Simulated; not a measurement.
A generated cell, not matched to a known phase here, of Al$_{6}$As$_{5}$N: Cm (No. 8), mS24; a = 20.086 Å, b = 3.847 Å, c = 6.289 Å, α = γ = 90.00°, β = 90.41°. All values below come from PBEsol (plane waves to 420 eV, PAW, scalar-relativistic). Element references, the lowest calculated here: As (R-3m), Al (Fm-3m), N (Pa-3); gases are represented by their molecular solids.

Q: Estimate the formation energy of this Cm form of Al6As5N from the elements that PBEsol returns for this input.

A: -0.45 eV/atom.

A lower structure of this composition may exist.

Static energies, no anion corrections, no zero-point energy. Values are rounded to 0.01 eV/atom. Not shown to be the ambient phase of their composition (a lower form may be missing, and a cell relaxed within its start's symmetry can be a saddle point): Al6As5N (Cm). The compounds carry no spin polarisation.
